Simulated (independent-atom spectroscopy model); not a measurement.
X-ray reflectivity of InP / Au / Ru / CdTe / SiC

Calculated: specular X-ray reflectivity by Parratt recursion with Névot-Croce roughness and Henke factors; no beam divergence or background; θ is the grazing angle of incidence, not 2θ. Photon energy 6930.3 eV; layers from the top.

```tsv
layer	density (g/cm³)	thickness (nm)	roughness of its top (nm)
InP	4.76	50.6	0.32
Au	16.79	5.53	0.85
Ru	11.63	24.8	0.17
CdTe	5.4	27	0.79
SiC	3.21	substrate	0.63
```

(θ (°), log₁₀ R): (0.060, -0.02), (0.070, -0.02), (0.080, -0.02), (0.090, -0.03), (0.100, -0.03), (0.110, -0.03), (0.120, -0.03), (0.130, -0.04), (0.140, -0.04), (0.150, -0.05), (0.160, -0.05), (0.170, -0.05), (0.180, -0.06), (0.190, -0.06), (0.200, -0.07), (0.210, -0.07), (0.220, -0.08), (0.230, -0.08), (0.240, -0.09), (0.250, -0.10), (0.260, -0.11), (0.270, -0.12), (0.280, -0.13), (0.290, -0.14), (0.300, -0.16), (0.310, -0.18), (0.320, -0.22), (0.330, -0.26), (0.340, -0.34), (0.350, -0.46), (0.360, -0.56), (0.370, -0.62), (0.380, -0.80), (0.390, -1.12), (0.400, -1.04), (0.410, -0.80), (0.420, -0.79), (0.430, -1.02), (0.440, -1.76), (0.450, -1.99), (0.460, -1.09), (0.470, -0.83), (0.480, -0.81), (0.490, -0.97), (0.500, -1.38), (0.510, -1.95), (0.520, -1.37), (0.530, -1.01), (0.540, -0.89), (0.550, -0.93), (0.560, -1.10), (0.570, -1.41), (0.580, -1.81), (0.590, -1.64), (0.600, -1.30), (0.610, -1.14), (0.620, -1.13), (0.630, -1.22), (0.640, -1.40), (0.650, -1.68)

The reflectivity stays below one half from 0.34° on. Away from its ends the grid shows 4 minima deeper than 0.02 in log₁₀ R, and log₁₀ R is -1.7 at 0.65°.
